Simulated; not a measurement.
A starting guess for Ge2Pd:

```
CELL_PARAMETERS angstrom
      0.00000     4.09992     4.24046
      2.38047     0.00000     4.24046
      2.38047     4.09992     0.00000
ATOMIC_POSITIONS crystal
  Ge 0.66350 0.33650 0.66350
  Ge 0.33650 0.66350 0.33650
  Ge 0.58650 0.91350 0.58650
  Ge 0.91350 0.58650 0.91350
  Pd 0.00000 0.00000 0.00000
  Pd 0.25000 0.25000 0.25000
```

### Question
What pressure does DFT-PBE with PAW potentials find here?

### Answer
38.4 GPa.

### Question
Cell and atoms are relaxed under the start's symmetry. What changes?

### Answer
The volume grows by 25.1 % and the energy changes by -399 meV/atom; space group Fddd. Structure at the end of this first relaxation, on a coarse k-mesh:
```
CELL_PARAMETERS angstrom
      0.00000     4.17631     5.16924
      2.39786     0.00000     5.16924
      2.39786     4.17631     0.00000
ATOMIC_POSITIONS crystal
  Ge 0.66763 0.33237 0.66763
  Ge 0.33237 0.66763 0.33237
  Ge 0.58237 0.91763 0.58237
  Ge 0.91763 0.58237 0.91763
  Pd 0.00000 0.00000 0.00000
  Pd 0.25000 0.25000 0.25000
```

The cell is a constructed one: a structure type filled with these elements; neither database checked (COD, Materials Project) lists it. Its standing as an ambient phase is unchecked. Symmetry was held in the PBE relaxation; its stability against distortions is not shown here. No spin polarisation was allowed.

Potentials: the later of the program's two PAW sets.
